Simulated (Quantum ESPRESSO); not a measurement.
```xyz
6
Lattice="3.3118 0.0000 0.0000 0.0000 3.8151 0.0000 0.0000 0.0000 8.9597" Properties=species:S:1:pos:R:3 pbc="T T T"
Sc     1.6559     0.0000     8.0411
Al     0.0000     1.9075     0.9071
Cl     0.0000     0.0000     6.1840
Cl     1.6559     1.9075     2.5745
O      1.6559     1.9075     8.7201
O      0.0000     0.0000     0.4524
```
The cell was made here from a computed Materials Project entry: one of 2 Al replaced by Sc, cell and atoms relaxed (PBE without dispersion, pw.x of a modified build of Quantum ESPRESSO, symmetry kept). The parent is AlClO in Pmmn; whether this form has been observed was not checked. The swapped cell is a model, not a known phase. Stability against distortions was not tested. The layers lie 3.6 Å apart; this gap hangs on dispersion, and neither it nor the stacking was checked against the measured crystal. The run has no spin polarisation.

A lattice sum over point charges, one formal value an element (Al +3, Cl -1, O -2, Sc +3), with no Sternheimer factor, costs far less than a self-consistent run. Taken along the main axis of each site's self-consistent tensor, it gives:

```json
[
 {"site": "Sc (atom 1)", "V along that axis, point charges (a.u.)": "-0.030"},
 {"site": "Al (atom 2)", "V along that axis, point charges (a.u.)": "0.032"},
 {"site": "Cl1 (atom 3)", "V along that axis, point charges (a.u.)": "-0.040"},
 {"site": "Cl2 (atom 4)", "V along that axis, point charges (a.u.)": "-0.050"},
 {"site": "O1 (atom 5)", "V along that axis, point charges (a.u.)": "0.006"}
]
```

How do the values of a PBE PAW density (pw.x of Quantum ESPRESSO, JTH datasets) with the all-electron reconstruction of Petrilli and co-workers compare?


```
site  Vzz, PAW (a.u.)  PAW over point charges
----  ---------------  ----------------------
Sc             -0.279                     9.3
Al              0.101                     3.1
Cl1            -0.315                     7.9
Cl2            -1.110                      22
O1              0.409                      73
```
  Cores are frozen. Against all-electron runs on small test molecules, this scheme's |Vzz| missed by −11 % on Sc, −7 % on Al, −3 to −9 % on Cl, −2 to +6 % on O. Where η passes 0.9 the sign of Vzz means little.
